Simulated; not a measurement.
BeF2:
Space group P3₁21 (No. 152); a = b = 4.754 Å, c = 5.204 Å, α = β = 90.00°, γ = 120.00°

| atom | site | symmetry | x | y | z |
|---|---|---|---|---|---|
| Be | 3a | .2. | 0.5304 | 0.5304 | 0.0000 |
| F | 6c | 1 | 0.4150 | 0.2682 | 0.2145 |

Relaxed at zero pressure with the unnamed program at the PBEsol level (PAW).

The volume is raised by 6 % and shape and atoms relax at that volume. What pressure results, and how do the axes share the change?

-1.0 GPa; a 2.0 %, b 2.0 %, c 1.9 %; the energy rises by 2 meV/atom.

The gap sampled on the k-mesh is 8.39 eV before. And after?

8.23 eV.

Give the new structure.


Space group P3₁21 (No. 152); a = b = 4.8488 Å, c = 5.3032 Å, α = β = 90.00°, γ = 120.00°

```json
[
 {"atom": "Be", "site": "3a", "symmetry": ".2.", "x": "0.5197", "y": "0.5197", "z": "0.0000"},
 {"atom": "F", "site": "6c", "symmetry": "1", "x": "0.4192", "y": "0.2499", "z": "0.1992"}
]
```

The phase is kept; no other phase was compared at this pressure.

Space group P3_121. The first step of the workflow began from a Materials Project structure, measured or hypothetical; the Crystallography Open Database files this formula in space group No. 152, but the cells were not matched. Whether it is the stable phase at ambient conditions was not checked. The cell was relaxed with PBEsol under the symmetry of its start; whether a distortion lowers the energy is not shown.

Potentials: the later of the program's two PAW sets.
